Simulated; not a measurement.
Task: O (α-O2, C2/m) is relaxed with DFT-PBE with PAW potentials. What lattice parameters of the conventional cell result?

Result: a = 6.519 Å, b = 3.802 Å, c = 4.981 Å, β = 125.3°.

Task: Give the free coordinates with the occupied sites.

Result: In one choice of origin and axes:

```tsv
atom	site	symmetry	x	y	z
O	4i	m	0.0184	0.0000	0.1346
```

Task: Is it a metal or does it have a gap at this level?

Result: A gap of 1.84 eV, indirect.

The cell was relaxed with PBE under the symmetry of its start. The cell, coordinates and gap are those of the ferromagnetic state, which isn't the ground state: of 5 collinear starts compared on coarse meshes, an antiferromagnetic order in a doubled cell came out very slightly lower, near enough to count as a tie, and ties went to the first start. Textbook magnetic order: antiferromagnetic. The substance is a gas or liquid at ambient conditions; this is its low-temperature solid. No Hubbard U is applied. A crystal of weakly bound molecules computed without a dispersion correction: the cell and the soft elastic constants depend strongly on that, and the cell here is much larger than the measured one.

Potentials: the later of the program's two PAW sets.
